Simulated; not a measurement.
Lu2Tl, settings compared

The command:

```bash
dft run input.yaml --threads 1 --pin off --max-ram 2560MiB --backend cpu --events-out ev --progress --plain --runs-dir out
```

input.yaml:

```yaml
crystal:
  lattice:
    - [2.596024, 4.496444, 0.0]
    - [-2.596024, 4.496444, 0.0]
    - [0.0, 0.0, 6.51528]
  atoms:
    - { symbol: Lu, position: [0.0, 0.0, 0.0] }
    - { symbol: Lu, position: [0.0, 0.0, 0.5] }
    - { symbol: Lu, position: [0.3333, 0.3334, 0.75] }
    - { symbol: Lu, position: [0.6666, 0.6667, 0.25] }
    - { symbol: Tl, position: [0.3333, 0.3334, 0.25] }
    - { symbol: Tl, position: [0.6666, 0.6667, 0.75] }
  symmetry: { tolerance: 0.0003 }
kpoints:
  mp_grid: { grid: [4, 4, 3], shift: [0, 0, 0] }
magnetization:
  spin_polarized: false
scf:
  occupations: { method: fermi_dirac }
hamiltonian:
  pseudopotentials: { kind: paw }
  xc: pbesol
basis:
  ecutwfc: 420
output:
  forces: true
  stress: true
  eigenvalues: true
relax:
  max_steps: 40
  cell: {}
```

Origin of the cell: a known structure type with other elements, at an estimated volume, so it need not be a known compound.

The smearing width isn't typed, so it takes its default of 0.1 eV.

Output of this run (shortened):

```
SCF iter   1: F=—  HF=-81039.024384 eV  Δρ=2.57e-3  dr2=1.08e-2  defer=2
SCF iter   2: F=—  HF=-81039.011418 eV  Δρ=1.48e-3  dr2=3.09e-3  defer=4
SCF iter   3: F=—  HF=-81039.010651 eV  Δρ=8.54e-4  dr2=1.42e-3  defer=4
SCF iter   4: F=—  HF=-81039.010145 eV  Δρ=2.84e-4  dr2=1.11e-4  defer=4
SCF iter   5: F=—  HF=-81039.010158 eV  Δρ=1.23e-4  dr2=1.99e-5  defer=4
SCF iter   6: F=—  HF=-81039.010165 eV  Δρ=4.98e-5  dr2=3.39e-6  defer=4
SCF iter   7: F=—  HF=-81039.010166 eV  Δρ=3.73e-5  dr2=1.51e-6  defer=4
SCF iter   8: F=—  HF=-81039.010164 eV  Δρ=7.02e-6  dr2=5.07e-8
SCF iter   9: F=-81039.010164 eV  HF=-81039.010164 eV  Δρ=4.12e-6  dr2=2.04e-8
relax step   1: F+E_penalty+E_count = -81039.010164 eV  Δ(F+E_penalty+E_count) = +0.000e0 eV  max|allowed force component| = 1.465e-17 eV/Å  Δτ_max = 0.0000 Å  P = +0.376 GPa  Ω = 152.104 Å³ […]
relax step   2: F+E_penalty+E_count = -81039.010489 eV  Δ(F+E_penalty+E_count) = -3.257e-4 eV  max|allowed force component| = 8.866e-18 eV/Å  Δτ_max = 0.0000 Å  P = -0.222 GPa  Ω = 153.612 Å³ […]
relax step   3: F+E_penalty+E_count = -81039.011058 eV  Δ(F+E_penalty+E_count) = -5.682e-4 eV  max|allowed force component| = 1.041e-17 eV/Å  Δτ_max = 0.0000 Å  P = -0.003 GPa  Ω = 153.060 Å³ […]
relax step   4: F+E_penalty+E_count = -81039.011388 eV  Δ(F+E_penalty+E_count) = -3.304e-4 eV  max|allowed force component| = 1.195e-17 eV/Å  Δτ_max = 0.0000 Å  P = -0.002 GPa  Ω = 153.060 Å³  stress off target by 3.56e-3 GPa […]
SCF 4 converged in 7 iterations: F = -81039.011388 eV  dr2 = 7.52e-12
basis re-selected at this cell: Δ(F+E_penalty+E_count) = -3.304e-4 eV, ΔP = +0.001 GPa vs the last step (what re-selecting the basis moved, of the pressure what is left beyond the Pulay corre […]
SCF converged after 7 iterations
Free energy (F): -81039.011388 eV
Harris-Foulkes:  -81039.011388 eV  (|F-HF|=2.91e-11)
Internal energy: -81038.831358 eV  (E = F + TS)
E sigma→0 (E₀):  -81038.921373 eV
Entropy (-TS):   -0.180030 eV (-30.005 meV/atom)
Fermi energy:    14.677703 eV
--- Per-component energies (eV) ---
  E_band       = 171.971942
  E_kinetic    = 2349.817860
  E_local      = -28455.941607  (includes V_loc(G=0)·N_el)
  E_nonlocal   = 2965.308404
  E_hartree    = 11894.309376
  E_xc         = -1323.926184
  E_vxc        = -1315.924453  (∫ρ·V_xc dr)
  E_paw        = -49062.354271  (= ΣΔE_a)
  E_vpaw       = 840.092834  (= ΣTr[D̂ρ^β])
  E_aug_tail   = 0.000199  (compensation charges beyond the density's cutoff)
  E_ewald      = -19410.890336
  E_core_change = 4.845201  (= ΣΔE_core)
  E_smearing   = -0.180030  (= −TS)
  Σ components = -81039.011388   (vs F -81039.011388, Δ=0.00e0)
--- Forces (eV/Å), atoms counted from 1 ---
  atom   1  Lu    -0.000000     0.000000    -0.000000
  atom   2  Lu     0.000000    -0.000000     0.000000
  atom   3  Lu    -0.000000     0.000000     0.000000
  atom   4  Lu    -0.000000    -0.000000     0.000000
  atom   5  Tl     0.000000     0.000000     0.000000
  atom   6  Tl    -0.000000    -0.000000     0.000000
  max |Σ_I F_I| component: 1.85e-17 eV/Å
--- Stress (GPa, compression-positive) ---
       -0.003560       0.000000       0.000000
        0.000000      -0.003560       0.000000
        0.000000       0.000000       0.000178
  P = ⅓ Tr σ = -0.0023 GPa (-0.023 kbar)
--- Relaxed structure (3 steps of the walk, 3 accepted, 1 SCFs on fresh bases) ---
  F+E_penalty+E_count = -81039.011388 eV   max|allowed force component| = 1.195e-17 eV/Å   (the final SCF, on the basis selected at the relaxed cell)
  cell:  # Å, volume = 153.0600 Å³
    - [2.599631, 4.502694, 0.0]
    - [-2.599631, 4.502694, 0.0]
    - [0.0, 0.0, 6.538041]
  atoms:
    - { symbol: Lu, position: [-3.392e-17, -2.261e-17, 0.0] }
    - { symbol: Lu, position: [-3.392e-17, -2.261e-17, 0.5] }
    - { symbol: Lu, position: [0.333333, 0.333333, 0.75] }
    - { symbol: Lu, position: [0.666667, 0.666667, 0.25] }
    - { symbol: Tl, position: [0.333333, 0.333333, 0.25] }
    - { symbol: Tl, position: [0.666667, 0.666667, 0.75] }
```

The same input was run again with these changes:

1. `scf.mixing.algorithm` default → msr1; `scf.mixing.beta` default → 0.3
2. `basis.ecutwfc` 420 → "300 eV"
3. `scf.occupations.method` fermi_dirac → cold; `scf.occupations.width` default → 0.3
4. `scf.max_iter` default → 1

```csv
run,end,SCF iterations,volume (Å³/atom),max force component (eV/Å),gap on mesh (eV),moment (μB),ΔE(σ→0) (meV/atom)
base,converged,27,25.51,0.000,none,–,0
1,converged,29,25.51,0.000,none,–,0.00
2,converged,55,25.52,0.000,none,–,41.68
3,converged,28,25.53,0.000,–,–,-0.72
4,SCF not converged,1,–,–,–,–,–
```

Energies are compared only where functional, datasets, charge and starting cell are the same.

Not properties of the system: run 2 (too coarse or loose: `basis.ecutwfc` = "300 eV").

Caveats of the base run: no spin-orbit coupling, though heavy elements are present; the k mesh is coarse if the cell is a metal; the relaxation held the start's symmetry, so the end may be a saddle point.

Run 2: the cutoff lies below the datasets' advice.
Run 3: wide smearing.

The base run took 9.9 s on 1 thread of AMD EPYC 9R45 96-Core Processor (Zen 5) (shared host), peak memory 0.57 GiB, from the program's own first density.
